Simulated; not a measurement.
GaAgSe₂ (chalcopyrite, I-42d) under volume change, the unnamed program at the PBEsol level (PAW), shape and atoms relaxed at each volume.

```
V (Å³/atom)  E − E(relaxed) (meV/atom)     P (GPa)  gap on the k-mesh (eV)
-----------  -------------------------  ----------  ----------------------
22.105                      (withheld)  (withheld)              (withheld)
22.834                            18.5        4.32                    0.40
23.562                      (withheld)  (withheld)              (withheld)
24.291                             0.0        0.00                    0.23
25.020                             3.9       -1.66                    0.15
25.749                            14.7       -3.05                    0.09
26.477                            31.3       -4.21                    0.03
```

**Question.** Fill in the missing entries.

**Answer.** 
- 22.105, E − E(relaxed) (meV/atom): 44.3
- 22.105, P (GPa): 7.08
- 22.105, gap on the k-mesh (eV): 0.50
- 23.562, E − E(relaxed) (meV/atom): 4.4
- 23.562, P (GPa): 1.98
- 23.562, gap on the k-mesh (eV): 0.31

**Question.** What does a third-order Birch–Murnaghan fit give for V₀, B₀ and B′?

**Answer.** V₀ = 24.29 Å³/atom, B₀ = 60.1 GPa, B′ = 4.7.

Symmetry was held in the PBEsol relaxation. No spin polarisation was allowed. Scalar-relativistic: spin–orbit coupling is off unless named, which matters more the heavier the elements.

Potentials: the later of the program's two PAW sets.
